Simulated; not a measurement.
Fe: collinear spin orders tried at one geometry (relaxed with PBE), each a single point on a coarse k-mesh and not all checked for lower states; spin gives the starting moment in μB.

A:
```yaml
crystal:
  lattice:
    - [0.00000, 2.37262, 2.37262]
    - [2.37262, 0.00000, 2.37262]
    - [2.37262, 2.37262, 0.00000]
  atoms:
    - { symbol: Fe, position: [0.00000, 0.00000, 0.00000], spin: 2.5 }
    - { symbol: Fe, position: [0.50000, 0.50000, 0.50000], spin: -2.5 }
```

B:
```yaml
crystal:
  lattice:
    - [2.37262, 0.00000, 0.00000]
    - [0.00000, 2.37262, 0.00000]
    - [0.00000, 0.00000, 2.37262]
  atoms:
    - { symbol: Fe, position: [0.00000, 0.00000, 0.00000], spin: 2.5 }
```

C:
```yaml
crystal:
  lattice:
    - [2.37262, 0.00000, 0.00000]
    - [0.00000, 2.37262, 0.00000]
    - [0.00000, 0.00000, 4.74524]
  atoms:
    - { symbol: Fe, position: [0.00000, 0.00000, 0.00000], spin: 2.5 }
    - { symbol: Fe, position: [0.00000, 0.00000, 0.50000], spin: -2.5 }
```

Problem. Rank these by energy (lowest first), as PBE in a plane-wave PAW code gives it.

Solution. B (0 meV/atom), C (109 meV/atom), A (328 meV/atom)

Largest site moments (Löwdin): A 2.25, B 2.51, C 2.19 μB.

Space group Pm-3m (simple cubic). A made-up cell: these elements were put on the sites of a structure type; neither database checked (COD, Materials Project) lists it. It is not the phase usual at ambient conditions (space group No. 229). The PBE relaxation kept the symmetry of its start. At this level the phase is mechanically unstable. The runs shown start from the moments given; the last run of the workflow is ferromagnetic, chosen from 3 collinear starts compared on coarse meshes (ties went to the first, and starts can fall back to one state), not a proven ground state.

Potentials: the later of the program's two PAW sets.
